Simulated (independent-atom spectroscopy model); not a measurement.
# Simulated characterisation of Cs₂PdCl₄

Density 3.317 g/cm³ (from a cell in the Crystallography Open Database); formula mass 514 g/mol; mass fractions Cs 51.7 %, Pd 20.7 %, Cl 27.6 %.

**X-ray fluorescence.** Calculated with the Sherman equation for a thick sample under monochromatic light: primary fluorescence only, ideal detector. Only a fixed set of main lines is modelled (Kα, Kβ; from Sc Lℓ, Lη, Lα, Lβ1-4,6,15, Lγ1-3; from Gd Mα and Mβ, which are rough), and Siegbahn partners within 80 eV are merged at their weighted mean. Lines under 1 keV or 0.3 % are left out.

Conditions: 20.216 keV photons, incidence 30°, take-off 60° from the surface.

```tsv
energy (keV)	assignment	relative intensity	depth (μm)
2.503	Pd Lℓ	0.41	2.8
2.622	Cl Kα1,2	27.4	3.2
2.816	Cl Kβ1,3	2.6	3.7
2.838	Pd Lα1,2	9.3	2.4
2.990	Pd Lβ1	3.7	2.7
3.062	Pd Lβ3,4	2.3	2.8
3.172	Pd Lβ2,15	0.96	3.1
3.329	Pd Lγ1	0.32	2.8
3.553	Pd Lγ2,3	0.42	3.0
3.795	Cs Lℓ	2.8	3.3
4.142	Cs Lη	1.5	4.1
4.285	Cs Lα1,2	100.0	4.5
4.620	Cs Lβ1	70.9	5.4
4.690	Cs Lβ3,4	49.1	5.6
4.781	Cs Lβ6	1.1	5.8
4.935	Cs Lβ2,15	21.3	6.3
5.281	Cs Lγ1	9.7	4.7
5.549	Cs Lγ2,3	8.8	4.4
```

The depth is the 1/e sampling depth of each line in this geometry.

**Photoelectron survey.** Peak areas are calculated for a homogeneous solid (computed cross sections, dipole angular factors, TPP-2M paths, tabulated binding energies of the elements, no chemical shifts). The TPP-2M gap parameter is set to 0, which shortens the paths if the solid is an insulator. Listed are full shells bound by more than 14 eV, with kinetic energy above 150 eV and area above 1 % of the strongest (a doublet is listed only if both partners pass the cuts on binding and kinetic energy, and then whole if its stronger partner passes 1 %); Auger lines and the 2s levels of N, O and F are left out, and shallow levels are bands in real solids.

Conditions: photon energy 1486.7 eV, 54.7° between source and analyser.

```tsv
binding energy (eV)	assignment	relative intensity
18.0	Cl 3s	2.6
22.7	Cs 5s	1.3
50.9	Pd 4p3/2	4.3
55.7	Pd 4p1/2	2.2
77.5	Cs 4d5/2	21.2
79.8	Cs 4d3/2	14.7
87.1	Pd 4s	2.0
161.3	Cs 4p3/2	16.7
172.4	Cs 4p1/2	8.2
200.0	Cl 2p3/2	19.1
202.0	Cl 2p1/2	9.8
232.3	Cs 4s	6.7
270.0	Cl 2s	20.8
335.2	Pd 3d5/2	27.4
340.5	Pd 3d3/2	18.9
532.3	Pd 3p3/2	19.6
559.9	Pd 3p1/2	9.6
671.6	Pd 3s	6.5
726.6	Cs 3d5/2	100.0
740.5	Cs 3d3/2	68.2
1003.0	Cs 3p3/2	35.6
1071.0	Cs 3p1/2	14.9
1211.0	Cs 3s	7.9
```

**Electron-excited X-ray lines.** Simulated for a thin foil from relativistic binary-encounter-Bethe cross sections with tabulated yields, Coster-Kronig feeding and branching; no absorption or detector response. Only a fixed set of main lines is modelled (Kα, Kβ; from Sc Lℓ, Lη, Lα, Lβ1-4,6,15, Lγ1-3; from Gd Mα and Mβ, which are rough), and Siegbahn partners within 80 eV are merged at their weighted mean. Lines under 0.5 % are left out.

Conditions: 60 keV beam, spectrum up to 40 keV.

```
energy (keV)  assignment  relative intensity
       2.503       Pd Lℓ                 1.0
       2.622    Cl Kα1,2               100.0
       2.816    Cl Kβ1,3                 8.1
       2.838    Pd Lα1,2                26.6
       2.990      Pd Lβ1                 9.8
       3.062    Pd Lβ3,4                 2.3
       3.172   Pd Lβ2,15                 2.2
       3.329      Pd Lγ1                0.82
       3.795       Cs Lℓ                 1.7
       4.142       Cs Lη                0.54
       4.285    Cs Lα1,2                43.8
       4.620      Cs Lβ1                19.3
       4.690    Cs Lβ3,4                 7.6
       4.935   Cs Lβ2,15                 6.7
       5.281      Cs Lγ1                 3.0
       5.549    Cs Lγ2,3                 1.7
      21.020      Pd Kα2                 1.6
      21.177      Pd Kα1                 3.1
      23.809    Pd Kβ1,3                0.84
      30.625      Cs Kα2                 1.1
      30.973      Cs Kα1                 2.1
      34.964    Cs Kβ1,3                0.60
```

**Electron mean free paths.** Computed with TPP-2M (inelastic) and free-atom Dirac partial waves (elastic, transport); the effective attenuation length for overlayers is L = λ(1 − 0.738 ω) with albedo ω = λ/(λ + λ_tr). The TPP-2M gap parameter is set to 0, which shortens the paths if the solid is an insulator. Both formulas are extrapolated above 2 keV.

TPP-2M valence count per formula unit: 40; free-electron plasmon energy 14.6 eV.

```
energy (eV)  inelastic λ (nm)  elastic (nm)  transport (nm)  albedo  attenuation length (nm)
        133             0.614         0.654            1.75   0.260                    0.496
        300             0.996         0.946            3.05   0.246                    0.815
        500              1.42          1.21            4.86   0.226                     1.18
       1200              2.76          1.93            13.2   0.173                     2.41
       1400              3.12          2.10            16.0   0.163                     2.74
       3000              5.77          3.31            44.7   0.114                     5.29
       7340              12.2          5.95             168   0.068                     11.6
       8000              13.1          6.31             192   0.064                     12.5
```
